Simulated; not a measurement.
MoPt (L1₀ or tetragonal B2) was relaxed and computed twice (plane waves, PAW), once with PBEsol and once with r²SCAN.

```
                                                                                          run 1                                               run 2
--------------------  -------------------------------------------------------------------------  --------------------------------------------------
cell                  a = 2.700 Å, b = 2.700 Å, c = 4.090 Å, α = 90.00°, β = 90.00°, γ = 90.00°  a = b = 2.7106 Å, c = 4.1254 Å, α = β = γ = 90.00°
ΔH_f (eV/atom)                                                                            -0.29                                               -0.27
B₀ by P(V) fit (GPa)                                                                        301                                                 292
```

### Question
Which run used which functional?

### Answer
Run 1 is PBEsol, run 2 is r²SCAN.

Typed or built starts, not in the databases checked: MoPt, L1₀ or tetragonal B2. All cells were relaxed under the symmetry of their starts (and spin orders); stability against distortions was not tested throughout. Rows with no word on spin ran without spin polarisation. Scalar-relativistic: spin–orbit coupling is off unless named, which matters more the heavier the elements.

Potentials: the earlier of the program's two PAW sets. The files were generated under PBE; for other functionals the program regenerates the frozen cores, and for LDA and PBEsol the local potential too.

The program is a plane-wave DFT code.

Formation energies count from the lowest solids of the elements computed at the same level, not from gases.
